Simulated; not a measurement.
LaOF:
Space group R-3m, hexagonal axes (No. 166); a = b = 4.013 Å, c = 20.069 Å, α = β = 90.00°, γ = 120.00°

```json
[
 {"atom": "La", "site": "6c", "symmetry": "3m", "x": "0.0000", "y": "0.0000", "z": "0.2582"},
 {"atom": "O", "site": "6c", "symmetry": "3m", "x": "0.0000", "y": "0.0000", "z": "0.3769"},
 {"atom": "F", "site": "6c", "symmetry": "3m", "x": "0.0000", "y": "0.0000", "z": "0.1290"}
]
```
(The calculation used a cell of 6 atoms; values per cell refer to that cell.)

Relaxed with PBEsol.

Task: Give the optical modes at the zone centre with their infrared activity from DFPT, the unnamed program at the PBEsol level (PAW).

Result: Transverse frequencies, without the LO–TO term; a row sums one degenerate level.

| ω (cm⁻¹) | degeneracy | IR ((D/Å)²/amu) | activity | symmetry |
|---|---|---|---|---|
| 101 | 2 | 0.00 | IR-inactive | Eg |
| 184 | 1 | 0.00 | IR-inactive | A1g |
| 210 | 1 | 18.11 | IR | A2u |
| 210 | 2 | 31.21 | IR | Eu |
| 253 | 2 | 0.00 | IR-inactive | Eg |
| 291 | 1 | 0.00 | IR-inactive | A1g |
| 331 | 2 | 30.65 | IR | Eu |
| 374 | 2 | 0.00 | IR-inactive | Eg |
| 393 | 1 | 0.00 | IR-inactive | A1g |
| 454 | 1 | 5.58 | IR | A2u |

Task: How high does the top mode go among those that the LO–TO term moves?

Result: 519 cm⁻¹ for q along x, 519 cm⁻¹ for q along y, 529 cm⁻¹ for q along z.

The workflow started from a Materials Project entry (that database holds measured and hypothetical structures alike); the Crystallography Open Database files this formula in space group No. 166, but the cells were not matched. Its standing as an ambient phase is unchecked. The cell was relaxed with PBEsol under the symmetry of its start; whether a distortion lowers the energy is not shown. Spin–orbit coupling is left out wherever it is not named.

Potentials: the later of the program's two PAW sets.
